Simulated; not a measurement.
## Understanding zincblende-structured FrF from first principles

Method: PBEsol, scalar-relativistic; no spin polarisation; PAW, 600 eV, 6×6×6 k-mesh, Gaussian smearing of 0.05 eV; PAW files: the program's generated set soft_2.

The structure was built from a prototype; whether the compound forms in it isn't claimed.

The relaxed structure (symmetry read at 0.01 Å). The structure is cubic, space group F-43m (No. 216). Conventional cell: a = 6.647 Å, b = 6.647 Å, c = 6.647 Å, α = 90.00°, β = 90.00°, γ = 90.00°. Fr (site symmetry -43m) is surrounded by 4 F at 2.88 Å. F (site symmetry -43m) has 4 Fr at 2.88 Å as nearest neighbours. (Neighbours are counted to 15 % beyond the shortest distance.)

Task: Should it be a metal or an insulator?

Result: Formal charges Fr⁺, F⁻ balance and leave closed shells on every ion, so a band insulator is expected, and the gap is 4.06 eV.

Task: What kind of gap is it?

Result: It is indirect: 4.06 eV, against 4.66 eV for the smallest direct gap. Within 0.6 eV of the edges the projected states are 92 % F 2p at the top of the valence band and 91 % Fr 7s at the bottom of the conduction band. Crossing the gap moves an electron from the anion's filled p shell to the metal's empty orbitals, as in ionic insulators.

Task: How stiff is it, in energy terms?

Result: B0·V0 = 16.3 GPa × 36.75 Å³ = 3.75 eV/atom sets the scale: near the minimum ΔE ≈ ½ B0 V0 x², with x = V/V0 − 1, and a pressure of 0.16 GPa squeezes the volume by about 1 %. At the ends of the curve: x = −4.1 % predicts 3.1 meV/atom and the run gives 3.4; x = +3.9 % predicts 2.8 meV/atom and the run gives 2.6. Compression costs more and expansion less than the parabola says, since the crystal stiffens as it shrinks; B0′ measures that.

Task: Which Debye temperature follows from the elastic moduli?

Result: K = 16.4 GPa and G = 2.0 GPa (Hill). With a density of 5.473 g/cm³ (mean mass 121.0 u, 36.71 Å³/atom), K = 16.41 and G = 2.01 GPa from the unrounded constants, v_l = √((K + 4G/3)/ρ) = 1870 m/s and v_t = √(G/ρ) = 610 m/s. The mean [(1/v_l³ + 2/v_t³)/3]^(−1/3) is 690 m/s, and θ_D = (ħ/k_B)(6π²/V)^(1/3) v_m ≈ 62 K, with V the volume an atom.

All results together:

```
Volume                                                : 36.71 Å³/atom
Band gap                                              : 4.06 eV
Smallest direct gap                                   : 4.66 eV
Formation energy from the elements (0 K, uncorrected) : -2.52 eV/atom
Bulk modulus (Birch–Murnaghan)                        : 16.3 GPa
Pressure derivative B0′                               : 4.9
Shear modulus (Hill)                                  : 2.0 GPa
Young's modulus                                       : 5.8 GPa
Poisson's ratio                                       : 0.44
Elastically stable                                    : barely (least eigenvalue 1.9 GPa), so the shear moduli are uncertain
```

Semilocal functionals underestimate band gaps, commonly by a third or more. These numbers lack spin–orbit coupling.

Wall time of the runs with 2 atoms in the input, where recorded: PBEsol single point (5 runs), 1.5 to 7 s each; PBEsol elastic-constant run, 25 s. They ran on 4 threads of Arm Neoverse V1. Launch command: `dft run input.yaml --threads 4 --pin off --max-ram 4096MiB --backend cpu --events-out ev --progress --plain --runs-dir out`. This isn't a like-for-like benchmark. The hosts were shared with other jobs. The program was a development build.
